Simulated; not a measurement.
YAl3 (Cu3Au type, space group No. 221) at seven volumes, the unnamed program at the LDA level (PAW), scaled uniformly. One row is withheld.

| V (Å³/atom) | P (GPa) |
|---|---|
| 16.652 | 9.88 |
| 17.201 | ? |
| 17.750 | 2.79 |
| 18.299 | 0.00 |
| 18.848 | -2.36 |
| 19.397 | -4.35 |
| 19.946 | -6.05 |

Question: Fit the shown pressures and predict the withheld one.

Answer: Third-order Birch–Murnaghan: P = (3/2)B₀(x^(7/2) − x^(5/2))[1 + (3/4)(B′ − 4)(x − 1)] with x = (V₀/V)^(2/3). Least squares on the six rows gives V₀ = 18.300 Å³/atom, B₀ = 84.98 GPa, B′ = 4.41. At V = 17.201, x = 1.0422 and P = 6.03 GPa. The run itself gave 6.06 GPa.

Space group Pm-3m (Cu3Au type). The first step of the workflow began from a Materials Project structure, measured or hypothetical; the Crystallography Open Database copy checked does not list it. Its standing as an ambient phase is unchecked. The cell was relaxed with LDA under the symmetry of its start; whether a distortion lowers the energy is not shown. The run is not spin-polarised.

Potentials: the later of the program's two PAW sets.
